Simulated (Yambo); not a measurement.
Yambo input for a free-standing WCu2S4 monolayer (symmetry P-42m, slab cell 15.6 Å high) (a = b = 5.362 Å, c = 15.600 Å, α = β = γ = 90.00°), on PBEsol (pw.x of Quantum ESPRESSO, ONCV potentials, scalar-relativistic) wavefunctions on a 6×6×1 mesh:

```
rim_cut
optics
chi
dipoles
kernel
RandQpts= 1000000
RandGvec= 2 Ry
CUTGeo= "slab z"
FFTGvecs= 30 Ry
Chimod= "HARTREE"
NGsBlkXd= 2 Ry
% QpntsRXd
 1 | 1 |
%
% BndsRnXd
 10 | 123 |
%
GrFnTpXd= "R"
% EnRngeXd
 0.0 | 20.0 | eV
%
% DmRngeXd
 0.2 | 0.2 | eV
%
CGrdSpXd= 50
ETStpsXd= 161
% LongDrXd
 1.0 | 0.0 | 0.0 |
%
```

First lines of the file o-*.alpha_q1_inv_rpa_dyson:

```
Polarizability  ( -<<X>> ) @ Q(1):   1.00000000     0.00000000     0.00000000    [q->0 direction]
#
# Polarizability units: length
#
# [ X ] Hartree size     :  161
# [GEN] GF Energies     : Perdew, Burke & Ernzerhof SOL(X)+Perdew, Burke & Ernzerhof SOL(C)
# [GEN] Green`s Function     : Retarded
#
# [GEN] Gauge     : Length
# [GEN] [r,Vnl] included     : yes
#
#    E[1] [eV]     Im(alpha)     Re(alpha)     Im(alpha_o)     Re(alpha_o)
#
     0.000000     -0.76018E-11     4.421886     0.11238E-16     5.939463
     0.125000     0.012209     4.425639     0.020953     5.945876
     0.250000     0.024633     4.436960     0.042370     5.965248
     0.375000     0.037498     4.456045     0.064745     5.997995
     0.500000     0.051057     4.483226     0.088644     6.044839
     0.625000     0.065602     4.519000     0.114747     6.106856
     0.750000     0.081493     4.564046     0.143917     6.185558
     0.875000     0.099186     4.619279     0.177301     6.283007
     1.000000     0.119279     4.685904     0.216491     6.401994
     1.125000     0.142594     4.765512     0.263792     6.546307
     1.250000     0.170300     4.860212     0.322708     6.721138
     1.375000     0.204136     4.972833     0.398848     6.933702
     1.500000     0.246826     5.107230     0.501772     7.194158
     1.625000     0.302908     5.268717     0.649028     7.516747
     1.750000     0.380528     5.464610     0.875694     7.919867
     1.875000     0.495600     5.704226     1.256899     8.416501
     2.000000     0.681210     5.994657     1.943095     8.955592
     2.125000     1.002322     6.314567     3.093337     9.234859
     2.250000     1.508398     6.533624     4.317450     8.690828
     2.375000     2.000755     6.516958     4.639308     7.816904
     2.500000     2.358701     6.536298     4.659394     7.651641
     2.625000     2.856666     6.604640     5.195281     7.705532
     2.750000     3.463373     6.540089     5.989650     7.392376
     2.875000     4.166088     6.280612     6.729475     6.686539
     3.000000     4.769811     5.649999     7.102359     5.647694
     3.125000     4.885958     4.842194     6.883620     4.650995
     3.250000     4.654938     4.481227     6.471988     4.259315
     3.375000     4.742418     4.356778     6.400132     3.913131
     3.500000     4.864207     4.048346     6.066601     3.548254
     3.625000     4.930888     3.832773     5.858130     3.575693
     3.750000     5.069740     3.589220     5.927873     3.594587
```
(The file goes on to the top of the energy range; α is in bohr.) Convergence of the RPA response with its 6×6×1 mesh was not tested.

Spin-orbit coupling is not included.

Geometry relaxed with PBEsol.

This is a model layer cut from the bulk structure; whether it is stable on its own was not checked.
